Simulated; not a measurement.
**Hf$_{2}$NTe$_{2}$ as a free-standing sheet: computed properties**

Hf2NTe2:
```
CELL_PARAMETERS angstrom
      3.49570     0.00000     0.00000
     -1.74785     3.02736     0.00000
      0.00000     0.00000    39.00000
ATOMIC_POSITIONS crystal
  Te 0.33333 0.66667 0.41677
  Hf 0.66667 0.33333 0.47035
  N  0.00000 0.00000 0.50000
  Hf 0.33333 0.66667 0.52965
  Te 0.66667 0.33333 0.58323
```
The layer is periodic in x and y and isolated along z.

Method: DFT-PBE with PAW potentials. Lattice and atoms are relaxed at this level; other levels are named.

### Structure

```
Quantity                                    Result
-------------------------------------  -----------
In-plane lattice                       a = 3.496 Å
Distance between the outermost nuclei       6.49 Å
```

### Electronic structure

```
Item                    Result
--------------------  --------
Electronic character  metallic
Work function          4.49 eV
```

### Phonons

```
Property                                           Value
-----------------------------  -------------------------
Highest zone-centre frequency                  432 cm^-1
Dynamical stability at Γ       no clearly imaginary mode
```

Space group P-3m1 (M2XT2 MXene (fcc sites)-type). The layer was typed in or built on a layer type; whether it exists free-standing was not checked. The PBE relaxation kept the symmetry of its start. The workflow began spin-polarised and lost its moments. As this level gives no gap, phonon frequencies hold no LO–TO term and depend on the k-mesh and smearing (Fermi–Dirac, 0.1 eV here). Spin–orbit coupling is left out wherever it is not named.

Potentials: the later of the program's two PAW sets.
